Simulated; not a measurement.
BP (zinc blende, F-43m) under volume change, DFT-PBE with PAW potentials, scaled uniformly.

```tsv
V (Å³/atom)	E − E(relaxed) (meV/atom)	P (GPa)	gap on the k-mesh (eV)
10.703	56.0	18.27	1.12
11.056	23.7	11.28	1.17
11.409	5.6	5.24	1.21
11.762	0.0	0.01	1.25
12.114	5.1	-4.51	1.29
12.467	19.4	-8.43	1.33
12.820	41.8	-11.82	1.36
```

Question: What does a third-order Birch–Murnaghan fit give for V₀, B₀ and B′?

Answer: V₀ = 11.76 Å³/atom, B₀ = 162 GPa, B′ = 3.8.

Question: How does the gap respond to pressure near equilibrium?

Answer: dE_g/d ln V ≈ 1.3 eV, so dE_g/dP = −(dE_g/d ln V)/B₀ ≈ -8.3 meV/GPa (for the gap sampled on this mesh).

Symmetry was held in the PBE relaxation; phonons on a q-mesh show no instability. The volume moved by 18 % from the start of the relaxation.

Potentials: the later of the program's two PAW sets.
